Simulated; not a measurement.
**Eu3PbF8 with hamiltonian.hubbard, scf.max_iter changed**

Level of theory: PBE+U (Eu 6 eV), collinear spin, scalar-relativistic; plane waves to 420 eV (PAW set soft_2), k-mesh 4×4×4. These are the settings of the reference run.

Cell:

```xyz
12
Lattice="0.0015 -5.9298 -0.0008 -0.0022 -0.0008 -5.9271 5.9297 -0.0015 0.0022" Properties=species:S:1:pos:R:3 pbc="T T T"
Eu    0.0083   -5.9283   -5.9261
Eu    2.9644   -2.9681   -5.9227
Eu    2.9730   -5.9338   -2.9614
Pb    0.0009   -2.9658   -2.9599
F     1.4923   -1.4764   -1.4654
F     4.4458   -4.4575   -1.4673
F     4.4433   -1.4771   -4.4493
F     1.4980   -4.4616   -4.4523
F     4.4368   -4.4620   -4.4550
F     1.5000   -1.4699   -4.4508
F     1.5072   -4.4640   -1.4640
F     4.4385   -1.4705   -1.4680
```

The reference run of this cell is solved again as a single point with these keys changed:

| key | reference run | changed run |
| --- | --- | --- |
| hamiltonian.hubbard | {sites: [{species: Eu, l: f, u_eff: 6.0}]} | {sites: [{species: Eu, l: f, u_eff: -5.0}]} |
| scf.max_iter | not typed | 75 |

Problem. How does the changed run end?

Solution. It doesn't converge (75 iterations).

Time and hardware: of two timed runs behind this (inputs of 12 atoms; 1 unconverged or failed), the shorter lasted 45 s of wall time and the longer 62 s, on 8 threads of AMD EPYC 9R45 (Zen 5). The hosts were shared, and the program was a development build.
